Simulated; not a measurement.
Single point with r2SCAN, no spin polarisation. Cutoff 500 eV, PAW datasets, 9×9×9 Γ-centred k mesh, fermi-dirac filling (width 0.0144 eV).

Computed maps in the lattice plane spanned by b (left to right, 3.77 Å, 11 points from zero) and c (bottom to top, 3.77 Å, 11 points from zero), 90° apart, at height 0.000 along a. The fields are smooth PAW ones with compensation charges, not the true ones near nuclei.

Valence density. Digits on a logarithmic scale: 0 up to 0.03 e/Å³, each further digit a factor of 1.6, 9 from 1.3 e/Å³ up:
```
99964444699
99755555579
66556776556
44569999654
44579999754
44579999754
44569999654
66556776556
99755555579
99964444699
99964444699
```

The cell is LuNi3. Which atoms lie within 0.2 Å of this plane, and where (fractions of b and c)?

Ni at (0.50, 0.50), Lu at (0.00, 0.00). The whole cell:
```
CELL_PARAMETERS angstrom
3.76730 0.00000 0.00000
0.00000 3.76730 0.00000
0.00000 0.00000 3.76730
ATOMIC_POSITIONS crystal
Ni 0.00000 0.50000 0.50000
Ni 0.50000 0.00000 0.50000
Ni 0.50000 0.50000 0.00000
Lu 0.00000 0.00000 0.00000
```

Origin: a known structure type with other elements, at an estimated volume, so it need not be a known compound. Caveats: no spin polarisation, so a magnetic state may lie lower.

Timing: the run behind this (4 atoms in its input) took 50 s on one thread (processor not recorded). The program was a development build.
